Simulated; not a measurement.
The relaxed structure here is a generated cell of GaCuSe2: the first start was made by a random draw of sites in a space group, and the end was not matched to a known phase here, so it may be hypothetical. Known forms of GaCuSe2 include space group No. 122.

One stationary structure of GaCuSe₂. Level of theory: PBE (plane waves to 420 eV, PAW, scalar-relativistic).

```
CELL_PARAMETERS angstrom
      4.75357     0.00000     0.00000
     -2.37678     4.11671     0.00000
      0.00000     0.00000     4.84155
ATOMIC_POSITIONS crystal
  Cu 0.00000 0.00000 0.48220
  Ga 0.00000 0.00000 0.98534
  Se 0.33333 0.66667 0.61854
  Se 0.66667 0.33333 0.61854
```

Q: Determine the symmetry and give the standard cell with its independent sites.

A: Space group P6mm (No. 183); a = 4.7536 Å, b = 4.7536 Å, c = 4.8415 Å, α = 90.00°, β = 90.00°, γ = 120.00°

```
atom  site  symmetry       x       y       z
----  ----  --------  ------  ------  ------
Cu      1a       6mm  0.0000  0.0000  0.4822
Ga      1a       6mm  0.0000  0.0000  0.9853
Se      2b       3m.  0.3333  0.6667  0.6185
```

Q: Give the shortest distances between elements (the closest pairs, up to four, under 3.6 Å).

A: Cu–Ga 2.41 Å; Se–Se 2.74 Å; Cu–Se 2.82 Å; Ga–Se 3.27 Å.

| Item | Value |
|---|---|
| Volume per atom | 23.69 Å³ |
| Band gap | no gap (metallic) |
| Density of states at the Fermi level | about 0.34 states/eV/atom (0.05 eV Fermi–Dirac broadening, 11×11×10 k-mesh) |

No spin polarisation in the result.

The run could not lose the symmetry of its start: the end is stationary, and may be a saddle point rather than a minimum.
